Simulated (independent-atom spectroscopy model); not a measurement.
## Ion backscattering of SmC₆

Material: SmC₆, density 4.915 g/cm³ (from a DFT-relaxed cell). Calculated for a thin film: kinematic factor at the mean atomic weight, Rutherford cross section in the laboratory frame with L'Ecuyer screening, area = atoms × cross section. Energy loss, isotope splitting and nuclear resonances are left out, resolution is ideal, and atoms about as light as the ion give no peak.

Conditions: 2 MeV ⁴He ions, scattering angle 165°.

```
energy (keV)  assignment  relative intensity  kinematic factor  cross section (b/sr)
         512           C                 4.5            0.2559                0.0384
        1801          Sm               100.0            0.9006                  5.09
```
